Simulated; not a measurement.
hypothetical Ga (space group Fmmm)

```yaml
crystal:
  lattice:
    - [0.00000, 2.51581, 5.18369]
    - [1.39369, 0.00000, 5.18369]
    - [1.39369, 2.51581, 0.00000]
  atoms:
    - { symbol: Ga, position: [0.87110, 0.87110, 0.12890] }
    - { symbol: Ga, position: [0.12890, 0.12890, 0.87110] }
```

The slice is a (001) plane (indices of the conventional cell) through the point (0.129, 0.129, 0.871) (fractional), spanned by u = [1 -1 -1] and v = [1 -1 1] in vectors of this cell: u (2.79 Å) and v (5.03 Å, at 90° to u). It covers one period; positions are fractions (u, v).

Method: PBE-D3(BJ) (plane waves to 420 eV, PAW, scalar-relativistic). k mesh 19×19×19. Inside the PAW spheres the values are not all-electron values, and peaks at nuclei hang on which shells count as valence. Ga was placed on the black-P prototype; in this space group it isn't among the measured cells at hand, so it is a hypothetical phase, unless it forms under other conditions. Ga was relaxed with its symmetry unable to fall. The relaxation of Ga began in Cmce and ended in this group.

**Question.** What is the ELF at the midpoint of the shortest Ga–Ga line in this plane (2.79 Å)?

**Answer.** 0.41.

**Question.** What is the valence density on the shortest Ga–Ga line in this plane (2.79 Å), at its midpoint?

**Answer.** 0.23 e/Å³.

**Question.** Predict the map of the electrostatic potential energy of an electron, from the cell's mean on the slice.

**Answer.** 
```tsv
v \ u	0.00	0.12	0.25	0.38	0.50	0.62	0.75	0.88
0.96	x	x	x	-1.1	3.3	-1.1	x	x
0.86	x	x	<-3.0	3.3	5.0	3.3	<-3.0	x
0.75	3.2	3.4	3.7	3.5	3.2	3.5	3.7	3.5
0.64	5.0	3.3	<-3.0	x	x	x	<-3.0	3.3
0.54	3.3	-1.1	x	x	x	x	x	-1.1
0.43	3.8	0.3	x	x	x	x	x	0.3
0.32	5.2	4.2	1.0	x	x	x	1.1	4.2
0.21	-0.4	0.9	3.1	4.4	4.8	4.4	3.1	1.0
0.11	x	x	x	1.9	4.5	1.9	x	x
0.00	x	x	x	-1.6	3.1	-1.6	x	x
```

Values: electrostatic potential energy of an electron, from the cell's mean, in eV. Points within 1 Å of a nucleus are blanked (x), as the pseudised field means little there. Values under -3 eV are set to -3. The zero, the cell's mean, hangs on the PAW cores.
